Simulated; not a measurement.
Input:

Input:
```yaml
crystal:
  lattice:
    - [1.5712156571, 0.9071417826, 7.5937583398]
    - [-1.5712156571, 0.9071417826, 7.5937583398]
    - [0.0, -1.8142835651, 7.5937583398]
  atoms:
    - { symbol: Mg, position: [0.0, 0.0, 0.0] }
    - { symbol: Mg, position: [0.2220347174, 0.2220347174, 0.2220347174] }
    - { symbol: Mg, position: [0.7779652826, 0.7779652826, 0.7779652826] }
kpoints:
  mp_grid: { grid: [15, 15, 15] }
basis: { xc_grid: 2 }
hamiltonian:
  xc: lda
  pseudopotentials: { paw: { folder: ./paw }, kind: paw }
scf:
  occupations: { method: gaussian, width: 0.1 }
relax:
  f_tol: 0.002
  max_steps: 60
  cell: { stress_tol: 0.008 }
output: { eigenvalues: true }
```

Output (shortened):

```
basis.fft_grid_basis auto: the FFT boxes are laid along the combinations [[1, 0, -1], [0, 1, -1], [0, 0, 1]] of the cell's own vectors, 3.142, 3.142 and 7.807 …
Pseudopotential: Mg, paw, valence charge 10
Functional definition: SPW92
Crystal: 3 atoms, lattice volume = 64.941 Å³
Basis set: ecut = 420 eV, 1255 PW (Γ), FFT grids on a1−a3, a2−a3, a3, exchange–correlation on 48×48×108 points (8 copies of the dense FFT grid, shifted against one another)
Bands: 19, of which v1, the nominal top of the filled ones, is band 15 counted from 1 (14 counted from 0)
Symmetry: 12 space group operations
Space group: R-3m (ITA 166), of the structure as read, at distance tolerance 4.0e-5 Å
k-points: 344 of 3375
SCF iter   1: F=—  HF=-5704.881426 eV  |F-HF|=—  |Δ(HF+E_count)|=         —  Δρ=1.48e-2  dr2=1.59e-1  ethr=3.10e-3  ⟨swp⟩=5.1  Hψ=28743  notcnv=0
preconditioner: auto → Kerker (q_TF=auto, 2.399 Å⁻¹)
SCF iter   2: F=—  HF=-5704.837289 eV  |F-HF|=—  |Δ(HF+E_count)|=   4.41e-2  Δρ=9.35e-3  dr2=7.31e-2  ethr=5.29e-4  ⟨swp⟩=2.0  Hψ=10330  notcnv=0  defer=9
SCF iter   3: F=—  HF=-5704.808004 eV  |F-HF|=—  |Δ(HF+E_count)|=   2.93e-2  Δρ=1.98e-3  dr2=3.29e-3  ethr=2.44e-4  ⟨swp⟩=2.8  Hψ=10455  notcnv=0  defer=9
SCF iter   4: F=—  HF=-5704.807190 eV  |F-HF|=—  |Δ(HF+E_count)|=   8.13e-4  Δρ=4.21e-4  dr2=5.15e-5  ethr=1.10e-5  ⟨swp⟩=2.6  Hψ=10844  notcnv=0  defer=9
SCF iter   5: F=—  HF=-5704.807194 eV  |F-HF|=—  |Δ(HF+E_count)|=   3.80e-6  Δρ=4.29e-5  dr2=1.43e-6  ethr=1.72e-7  ⟨swp⟩=1.0  Hψ=6527  notcnv=0  defer=9
SCF iter   6: F=-5704.807194 eV  HF=-5704.807194 eV  |F-HF|=6.36e-9  |Δ(HF+E_count)|=   2.02e-7  Δρ=8.96e-6  dr2=6.95e-8  ethr=3.33e-10  ⟨swp⟩=6.6  Hψ=29744  notcnv=0
SCF 1 converged in 6 iterations: F = -5704.807194 eV  dr2 = 6.95e-8
relax step   1: F+E_penalty+E_count = -5704.80719422 eV  Δ(F+E_penalty+E_count) = +0.000e0 eV  max|allowed force component| = 8.873e-5 eV/Å  Δτ_max = 0.0000 Å  P = +0.011 GPa  Ω = 64.941 Å³  (6 SCF iters, dr2 threshold 1.00e-7 eV, accepted)
Crystal: 3 atoms, lattice volume = 64.956 Å³
iter 1 solved again at ethr=2.79e-9 eV; its pass at ethr=3.10e-3 eV (dr2=8.36e-7 eV) is discarded
SCF iter   1: F=—  HF=-5704.807240 eV  |F-HF|=—  |Δ(HF+E_count)|=         —  Δρ=3.29e-5  dr2=8.43e-7  ethr=2.79e-9  ⟨swp⟩=3.6  Hψ=40948  notcnv=0
preconditioner: auto → Kerker (q_TF=auto, 2.399 Å⁻¹)
SCF iter   2: F=—  HF=-5704.807240 eV  |F-HF|=—  |Δ(HF+E_count)|=   1.08e-7  Δρ=2.22e-5  dr2=4.24e-7  ethr=2.79e-9  ⟨swp⟩=1.0  Hψ=6536  notcnv=0
SCF iter   3: F=-5704.807240 eV  HF=-5704.807240 eV  |F-HF|=9.70e-10  |Δ(HF+E_count)|=   9.50e-8  Δρ=2.78e-6  dr2=2.14e-9  ethr=1.03e-10  ⟨swp⟩=4.0  Hψ=25745  notcnv=0
SCF 2 converged in 3 iterations: F = -5704.807240 eV  dr2 = 2.14e-9
relax step   2: F+E_penalty+E_count = -5704.80723969 eV  Δ(F+E_penalty+E_count) = -4.547e-5 eV  max|allowed force component| = 4.970e-5 eV/Å  Δτ_max = 0.0000 Å  P = +0.002 GPa  Ω = 64.956 Å³  energy of the carried Pulay correction = -2.618e-7 eV  (3 SCF …
Crystal: 3 atoms, lattice volume = 64.956 Å³
Basis set: ecut = 420 eV, 1267 PW (Γ), FFT grids on a1−a3, a2−a3, a3, exchange–correlation on 48×48×108 points (8 copies of the dense FFT grid, shifted against one another)
iter 1 solved again at ethr=5.59e-10 eV; its pass at ethr=3.10e-3 eV (dr2=1.68e-7 eV) is discarded
SCF iter   1: F=—  HF=-5704.807245 eV  |F-HF|=—  |Δ(HF+E_count)|=         —  Δρ=1.40e-5  dr2=1.77e-7  ethr=5.59e-10  ⟨swp⟩=3.5  Hψ=40975  notcnv=0
preconditioner: auto → Kerker (q_TF=auto, 2.399 Å⁻¹)
SCF iter   2: F=—  HF=-5704.807245 eV  |F-HF|=—  |Δ(HF+E_count)|=   2.02e-8  Δρ=9.70e-6  dr2=8.94e-8  ethr=5.59e-10  ⟨swp⟩=1.0  Hψ=6536  notcnv=0
SCF iter   3: F=-5704.807245 eV  HF=-5704.807245 eV  |F-HF|=6.46e-11  |Δ(HF+E_count)|=   1.97e-8  Δρ=9.04e-7  dr2=1.81e-10  ethr=8.93e-12  ⟨swp⟩=4.0  Hψ=25923  notcnv=0
SCF 3 converged in 3 iterations: F = -5704.807245 eV  dr2 = 1.81e-10
relax step   3: F+E_penalty+E_count = -5704.80724468 eV  Δ(F+E_penalty+E_count) = -4.997e-6 eV  max|allowed force component| = 1.049e-4 eV/Å  Δτ_max = 0.0000 Å  P = +0.001 GPa  Ω = 64.956 Å³  energy of the carried Pulay correction = -1.465e-7 eV  (3 SCF …
Crystal: 3 atoms, lattice volume = 64.956 Å³
iter 1 solved again at ethr=2.81e-8 eV; its pass at ethr=3.10e-3 eV (dr2=8.42e-6 eV) is discarded
SCF iter   1: F=—  HF=-5704.807242 eV  |F-HF|=—  |Δ(HF+E_count)|=         —  Δρ=7.54e-5  dr2=7.60e-8  ethr=2.81e-8  ⟨swp⟩=3.7  Hψ=49144  notcnv=0
preconditioner: auto → Kerker (q_TF=auto, 2.399 Å⁻¹)
SCF iter   2: F=—  HF=-5704.807244 eV  |F-HF|=—  |Δ(HF+E_count)|=   2.39e-6  Δρ=3.82e-5  dr2=1.95e-8  ethr=2.53e-10  ⟨swp⟩=1.4  Hψ=7332  notcnv=0
SCF iter   3: F=—  HF=-5704.807245 eV  |F-HF|=—  |Δ(HF+E_count)|=   1.00e-6  Δρ=2.55e-7  dr2=1.90e-11  ethr=6.51e-11  ⟨swp⟩=1.0  Hψ=6536  notcnv=0
SCF iter   4: F=—  HF=-5704.807245 eV  |F-HF|=—  |Δ(HF+E_count)|=  4.55e-11  Δρ=9.13e-8  dr2=6.42e-12  ethr=1.00e-12  ⟨swp⟩=5.8  Hψ=28880  notcnv=0
SCF iter   5: F=—  HF=-5704.807245 eV  |F-HF|=—  |Δ(HF+E_count)|=  1.82e-12  Δρ=3.81e-8  dr2=1.48e-12  ethr=2.14e-14 (applied; sched 1.00e-12)  ⟨swp⟩=2.2  Hψ=11190  notcnv=0
SCF iter   6: F=-5704.807245 eV  HF=-5704.807245 eV  |F-HF|=0.00e0  |Δ(HF+E_count)|=  9.09e-13  Δρ=6.17e-9  dr2=1.23e-14  ethr=1.00e-12  ⟨swp⟩=4.2  Hψ=19464  notcnv=0
SCF 4 converged in 6 iterations: F = -5704.807245 eV  dr2 = 1.23e-14
relax step   4: F+E_penalty+E_count = -5704.80724499 eV  Δ(F+E_penalty+E_count) = -3.089e-7 eV  max|allowed force component| = 1.014e-4 eV/Å  Δτ_max = 0.0000 Å  P = +0.001 GPa  Ω = 64.956 Å³  stress off target by 1.61e-3 GPa  SCF on the basis re-selected at …
basis re-selected at this cell: Δ(F+E_penalty+E_count) = -3.089e-7 eV, ΔP = +0.000 GPa vs the last step
the relaxation is at rest under the 12 symmetry operations that the run kept from its start: a minimum is not shown …
SCF converged after 6 iterations
Stability not checked: this state was not tested for a lower state beside it, because too few of the mixer's solves of this state at the end of the SCF gave a …
Free energy (F): -5704.807245 eV
Harris-Foulkes:  -5704.807245 eV  (|F-HF|=0.00e0)
Internal energy: -5704.801467 eV  (E = F + TS)
E sigma→0 (E₀):  -5704.804356 eV
Entropy (-TS):   -0.005778 eV (-1.926 meV/atom)
Fermi energy:    5.890523 eV
--- Per-component energies (eV) ---
  E_band       = -1059.705343
  E_kinetic    = 209.747519
  E_local      = -5071.176506  (includes V_loc(G=0)·N_el)
  E_nonlocal   = 588.169444
  E_hartree    = 1724.184730
  E_xc         = -78.001175
  E_vxc        = -101.329127  (∫ρ·V_xc dr)
  E_paw        = -840.006761  (= ΣΔE_a)
  E_vpaw       = -133.485740  (= ΣTr[D̂ρ^β])
  E_aug_tail   = -0.000400  (compensation charges beyond the density's cutoff)
  E_ewald      = -2238.169756
  E_core_change = 0.451438  (= ΣΔE_core)
  E_smearing   = -0.005778  (= −TS)
  E_closure    =  0.000000  (closes the sum)
  Σ components = -5704.807245   (vs F -5704.807245, Δ=0.00e0)
  [band-id]    e_kinetic+e_local+e_nonlocal+2·e_hartree+e_vxc+e_vpaw+e_augmentation_tail = -1059.705349   (vs E_band -1059.705343, Δ=-6.73e-6)
--- Forces (eV/Å), atoms counted from 1 ---
  atom   1  Mg     0.00000000     0.00000000     0.00000000
  atom   2  Mg     0.00000000     0.00000000    -0.00010145
  atom   3  Mg     0.00000000     0.00000000     0.00010145
  max |Σ_I F_I| component: 4.63e-18 eV/Å
--- Stress (GPa, compression-positive) ---
        0.000974       0.000000       0.000000
        0.000000       0.000974       0.000000
        0.000000       0.000000       0.001606
  P = ⅓ Tr σ = 0.0012 GPa (0.012 kbar)
--- Band table (eV; the first three rows and the last of 344) ---
  k-point 0: bands = ["-69.3572", "-69.3546", "-69.3505", "-36.7960", "-36.7921", "-36.7684", "-36.7684", "-36.7662", "-36.7662", "-36.7620", "-36.7607", "-36.7607", "-1.2688", "1.2983", "1.3095", "8.6709", "8.6736", "17.2741", "17.2741"]
  k-point 1: bands = ["-69.3570", "-69.3545", "-69.3504", "-36.7959", "-36.7918", "-36.7695", "-36.7688", "-36.7673", "-36.7666", "-36.7624", "-36.7619", "-36.7610", "-1.1766", "1.2805", "1.5055", "8.5409", "8.9617", "15.5117", "16.2759"]
  k-point 2: bands = ["-69.3566", "-69.3543", "-69.3502", "-36.7956", "-36.7912", "-36.7726", "-36.7704", "-36.7698", "-36.7675", "-36.7657", "-36.7629", "-36.7617", "-0.9007", "1.4358", "1.8838", "8.5647", "9.4028", "13.4168", "14.3299"]
  k-point 343: bands = ["-69.3567", "-69.3550", "-69.3503", "-36.8041", "-36.7749", "-36.7719", "-36.7702", "-36.7695", "-36.7656", "-36.7654", "-36.7621", "-36.7614", "-0.5570", "-0.4971", "4.2597", "4.7802", "13.7848", "14.0160", "15.4632"]
--- Relaxed structure (3 steps of the walk, 3 accepted, 1 SCFs on fresh bases) ---
  F+E_penalty+E_count = -5704.80724499 eV   max|allowed force component| = 1.014e-4 eV/Å   (the final SCF, on the basis selected at the relaxed cell)
  cell:  # Å, volume = 64.9562 Å³
    - [1.5700492974852784, 0.9064683845608041, 7.606827843767248]
    - [-1.5700492974852784, 0.9064683845608041, 7.606827843767248]
    - [0.0, -1.8129367690715212, 7.606827843773217]
  atoms:
    - { symbol: Mg, position: [0.0, 0.0, 0.0] }
    - { symbol: Mg, position: [0.2220350236215394, 0.2220350236215394, 0.22203502362153937] }
    - { symbol: Mg, position: [0.7779649763784606, 0.7779649763784606, 0.7779649763784605] }
```

Cost: very roughly 40 core-seconds on shared cores.

The first step of the workflow began from a Materials Project structure, measured or hypothetical; the Crystallography Open Database copy checked does not list it. It is not the phase usual at ambient conditions (space group No. 194). The LDA relaxation kept the symmetry of its start; whether a distortion lowers the energy is not shown.

Potentials: the earlier of the program's two PAW sets. The files were generated under PBE; for other functionals the program regenerates the frozen cores, and for LDA and PBEsol the local potential too.

The program is a plane-wave DFT code.
